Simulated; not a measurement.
YbSi₂Pt₂:
```
CELL_PARAMETERS angstrom
     -2.08518     2.08518     4.90952
      2.08518    -2.08518     4.90952
      2.08518     2.08518    -4.90952
ATOMIC_POSITIONS crystal
  Pt 0.75000 0.25000 0.50000
  Pt 0.25000 0.75000 0.50000
  Si 0.38024 0.38024 0.00000
  Si 0.61976 0.61976 0.00000
  Yb 0.00000 0.00000 0.00000
```

Relaxed with r²SCAN. Special points in fractions of this cell's reciprocal vectors: Γ (0.000, 0.000, 0.000); X (0.000, 0.000, 0.500); P (0.250, 0.250, 0.250); N (0.000, 0.500, 0.000); M (0.500, 0.500, -0.500); S (0.295, 0.705, -0.295); S0 (-0.295, 0.295, 0.295); R (-0.090, 0.090, 0.500); G (0.500, 0.500, -0.090).

Q: List the band energies nearest the Fermi level at these points for plane-wave PAW r²SCAN.

A: In eV from the Fermi level; about four levels below and three above (degenerate sets whole), none deeper than 8.9 eV; points with the same levels are listed once.

| k | below | above |
|---|---|---|
| Γ | -0.33 -0.32 -0.32 -0.28 | 0.24 1.94 1.94 |
| X | -0.34 -0.33 -0.31 -0.28 | 3.87 4.10 4.16 |
| P | -0.34 -0.32 -0.32 -0.28 | 3.54 4.20 5.44 5.44 |
| N | -0.33 -0.30 -0.25 -0.04 | 1.73 2.56 3.31 |
| M | -0.33 -0.33 -0.23 -0.23 | 0.01 1.34 3.65 |
| S | -0.38 -0.37 -0.34 -0.30 | 0.01 0.06 0.79 |
| R | -0.33 -0.30 -0.21 -0.03 | 3.92 4.06 4.53 |

Space group I4/mmm. The workflow started from an entry of the Crystallography Open Database (COD). Whether it is the stable phase at ambient conditions was not checked. The cell was relaxed with r²SCAN under the symmetry of its start; its stability against distortions is not shown here. The workflow began spin-polarised and lost its moments. The 4f shell is in the valence. No Hubbard U is applied. Spin–orbit coupling is left out wherever it is not named.

Potentials: the later of the program's two PAW sets.
